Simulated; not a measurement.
EuZn2Ga2:
```
CELL_PARAMETERS angstrom
     -2.11807     2.11807     5.36452
      2.11807    -2.11807     5.36452
      2.11807     2.11807    -5.36452
ATOMIC_POSITIONS crystal
  Eu 0.00000 0.00000 0.00000
  Zn 0.61405 0.61405 0.00000
  Zn 0.38595 0.38595 0.00000
  Ga 0.75000 0.25000 0.50000
  Ga 0.25000 0.75000 0.50000
```
The run started spin-polarised and ended ferromagnetic.

Relaxed with r²SCAN. Special points in fractions of this cell's reciprocal vectors: Γ (0.000, 0.000, 0.000); X (0.000, 0.000, 0.500); P (0.250, 0.250, 0.250); N (0.000, 0.500, 0.000); M (0.500, 0.500, -0.500); S (0.289, 0.711, -0.289); S0 (-0.289, 0.289, 0.289); R (-0.078, 0.078, 0.500); G (0.500, 0.500, -0.078).

Task: List the band energies nearest the Fermi level at these points for DFT-r²SCAN with PAW potentials.

Result: In eV from the Fermi level; about four levels below and three above (degenerate sets whole), none deeper than 8.9 eV; points with the same levels are listed once.

```tsv
k	below	above
Γ ↑	-0.32 -0.32 -0.30 -0.09	0.24 2.76 2.76
X ↑	-0.29 -0.26 -0.25 -0.24	3.12 3.40 3.59
P ↑	-0.29 -0.26 -0.26 -0.24	1.69 3.80 3.80
N ↑	-0.35 -0.33 -0.26 -0.25	0.81 1.21 1.35
M ↑	-0.31 -0.31 -0.19 -0.19	0.45 1.95 2.22 2.22
S ↑	-0.34 -0.27 -0.22 -0.19	0.09 1.20 1.60
R ↑	-0.29 -0.26 -0.23 -0.23	2.80 3.37 3.45
Γ ↓	-3.62 -1.51 -1.51 -1.46	0.85 2.63 2.63
X ↓	-4.82 -2.34 -1.37 -1.33	3.10 3.86 4.05
P ↓	-4.96 -2.07 -1.35 -1.35	1.95 4.27 4.27
N ↓	-6.83 -3.51 -2.92 -0.16	0.90 1.13 1.33
M ↓	-6.71 -1.81 -1.47 -1.47	0.81 2.12 2.88 2.88
S ↓	-4.68 -1.17 -0.44 -0.04	1.32 1.63 2.58
R ↓	-3.77 -2.58 -1.25 -1.15	2.93 3.75 4.10
```

Space group I4/mmm. The workflow started from a Materials Project entry (that database holds measured and hypothetical structures alike); the Crystallography Open Database copy checked does not list it. Whether it is the stable phase at ambient conditions was not checked. The r²SCAN relaxation kept the symmetry of its start; whether a distortion lowers the energy is not shown. Magnetic state: ferromagnetic, the only order run, not a proven ground state. The cell computed holds one magnetic atom, so no antiferromagnetic order was within reach. The 4f shell is in the valence, and the state reached may lie above the lowest one. Other orbital occupations within this spin state were not tried. No Hubbard U is applied. Spin–orbit coupling is left out wherever it is not named.

Potentials: the later of the program's two PAW sets.
